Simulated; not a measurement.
**Question.** Li (hcp (Mg type), P6_3/mmc) is relaxed with the unnamed program at the r²SCAN+D4 level (PAW). What lattice parameters of the conventional cell result?

**Answer.** a = 3.089 Å, c = 5.057 Å.

The first step of the workflow began from a Materials Project structure, measured or hypothetical; the Crystallography Open Database files this formula in space group No. 194, but the cells were not matched. It is not the phase usual at ambient conditions (space group No. 229). Symmetry was held in the r²SCAN+D4 relaxation; its stability against distortions is not shown here. The pairwise dispersion correction was not fitted to metals. Axis ratios of metals converge slowly with the k-mesh, so a and c are less sure than the volume.

Potentials: the later of the program's two PAW sets.
